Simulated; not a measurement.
HgO:
```cif
data_Hg3O3
_chemical_formula_sum 'Hg3 O3'
_space_group_name_H-M_alt 'P3221'
_space_group_IT_number 154
_space_group_name_Hall 'P 32 2"'
_cell_length_a 3.80964
_cell_length_b 3.80964
_cell_length_c 9.01365
_cell_angle_alpha 90.000
_cell_angle_beta 90.000
_cell_angle_gamma 120.000
loop_
_atom_site_label
_atom_site_type_symbol
_atom_site_symmetry_multiplicity
_atom_site_Wyckoff_symbol
_atom_site_fract_x
_atom_site_fract_y
_atom_site_fract_z
_atom_site_occupancy
Hg1 Hg 3 a 0.79250 0.79250 0.00000 1
O1 O 3 b 0.41446 0.41446 0.50000 1
```

Relaxed at zero pressure with PBE (plane waves, PAW).

### Question
The volume is raised by 9 % and shape and atoms relax at that volume. What pressure results, and how do the axes share the change?

### Answer
-0.9 GPa; a 3.6 %, b 3.6 %, c 1.6 %; the energy rises by 5 meV/atom.

### Question
The gap sampled on the k-mesh is 1.62 eV before. And after?

### Answer
1.75 eV.

### Question
Give the new structure.

### Answer

Space group P3₂21 (No. 154); a = b = 3.9457 Å, c = 9.1592 Å, α = β = 90.00°, γ = 120.00°

```tsv
atom	site	symmetry	x	y	z
Hg	3a	.2.	0.8116	0.8116	0.0000
O	3b	.2.	0.3882	0.3882	0.5000
```

The phase is kept; no other phase was compared at this pressure.

Space group P3_221. The workflow started from a Materials Project entry (that database holds measured and hypothetical structures alike); the Crystallography Open Database copy checked does not list it. COD files the formula under space group No. 44, 62, so this cell is another polymorph or a model. Its standing as an ambient phase is unchecked. Symmetry was held in the PBE relaxation; whether a distortion lowers the energy is not shown. A crystal of weakly bound chains computed without a dispersion correction: the cell and the soft elastic constants depend strongly on that. Spin–orbit coupling is left out wherever it is not named.

Potentials: the later of the program's two PAW sets.
